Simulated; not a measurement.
Level of theory: DFT PBE, scalar-relativistic, plane waves, PAW. All cells share a 420 eV cutoff and Γ-centred k meshes spaced at most about 0.3 Å⁻¹ (about 0.25 or finer for metals, 2π included). No spin polarisation in the final relaxations.

Each of these unrelaxed guesses is relaxed in cell and atoms within its symmetry. A guess keeps its type if space group and coordination stay and the shape of the cell changes little (axis ratios within about 15 %, angles within 6°); the volume may change.

1. Ge

```
Ge
1.0
     7.27261    0.00000    0.00000
    -3.63630    6.29826    0.00000
     0.00000    0.00000    4.40824
Ge
9
Direct
  0.24613 0.98970 0.85276
  0.01030 0.25643 0.51942
  0.74357 0.75387 0.18609
  0.01030 0.75387 0.48058
  0.74357 0.98970 0.81391
  0.24613 0.25643 0.14724
  0.25207 0.74793 0.16667
  0.25207 0.50415 0.83333
  0.49585 0.74793 0.50000
```

2. Ba2BiTe6

```
Ba Bi Te
1.0
     0.00000    5.23399    5.23399
     5.23399    0.00000    5.23399
     5.23399    5.23399    0.00000
Ba Bi Te
2 1 6
Direct
  0.25000 0.25000 0.25000
  0.75000 0.75000 0.75000
  0.00000 0.00000 0.00000
  0.76000 0.24000 0.24000
  0.24000 0.76000 0.24000
  0.24000 0.76000 0.76000
  0.76000 0.24000 0.76000
  0.24000 0.24000 0.76000
  0.76000 0.76000 0.24000
```

3. SrPdSe3

```
Sr Pd Se
1.0
     4.72109    0.00000    0.00000
     0.00000    4.72109    0.00000
     0.00000    0.00000    4.72109
Sr Pd Se
1 1 3
Direct
  0.50000 0.50000 0.50000
  0.00000 0.00000 0.00000
  0.50000 0.00000 0.00000
  0.00000 0.00000 0.50000
  0.00000 0.50000 0.00000
```

Question: Which guesses survive the relaxation?

Answer: Guesses 2 and 3 keep their type.

| guess | kept | start group | end group | V start (Å³/atom) | V end | b/a and c/a, end over start | nearest neighbours start | nearest neighbours end |
| --- | --- | --- | --- | --- | --- | --- | --- | --- |
| 1 | no | P3_212 | P3_212 | 22.4 | 20.0 | 1.00, 1.64 | Ge 3/4 | Ge 5/6 |
| 2 | yes | Fm-3m | Fm-3m | 31.9 | 36.9 | 1.00, 1.00 | Ba 12, Bi 6, Te 1 | Ba 12, Bi 6, Te 1 |
| 3 | yes | Pm-3m | Pm-3m | 21.0 | 25.5 | 1.00, 1.00 | Pd 6, Se 2, Sr 12 | Pd 6, Se 2, Sr 12 |

Neighbours count within 15 % of an atom's shortest distance; end groups are read at 0.02 Å (0.05 Å in metals).

These runs have no spin–orbit coupling, which can matter for Bi and Te. In Ba2BiTe6 Fm-3m an odd number of electrons in the primitive cell allows no gap without spin; a larger cell or a magnetic state could open one. A magnetic state wasn't ruled out in cells without spin, among them Ba2BiTe6 Fm-3m. Cells relaxed within their symmetry can be saddle points.

In counts of neighbours, a slash parts the counts of unlike sites.

Run times: 3 of the runs behind this (PBE cell relaxation; inputs of 5 to 9 atoms) took 46 s to 5.9 min of wall time each, on one thread of AMD EPYC 9R45 (Zen 5) or Arm Neoverse V1. Launch command of the longest: `dft run input.yaml --threads 1 --pin off --max-ram 2560MiB --backend cpu --events-out ev --progress --plain --runs-dir out`. The hosts were shared, and the program was a development build.
